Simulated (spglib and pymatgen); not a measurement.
ZrMo$_{2}$ in Fd-3m

Space group Fd-3m, origin choice 1 (No. 227); a = b = c = 7.6042 Å, α = β = γ = 90.00°

```csv
atom,site,symmetry,x,y,z
Zr,8a,-43m,0.0000,0.0000,0.0000
Mo,16d,.-3m,0.6250,0.6250,0.6250
```

The cell is strained by -2 % along [100]; perpendicular directions and fractional coordinates are kept.

Problem. What space group results, and how do the sites split?

Solution. Tetragonal, point group 4/mmm (order 16, from 48), Pearson symbol tI12. Geometry alone; nothing is said of energy. Sites in one of the equivalent settings:

Space group I4₁/amd, origin choice 1 (No. 141); a = b = 5.3770 Å, c = 7.4521 Å, α = β = γ = 90.00°

```csv
atom,site,symmetry,x,y,z
Zr,4a,-4m2,0.0000,0.0000,0.0000
Mo,8d,.2/m.,0.2500,0.0000,0.3750
```

Structure: Materials Project mp-2049, relaxed with DFT. By spglib and pymatgen, symprec 0.01 Å.
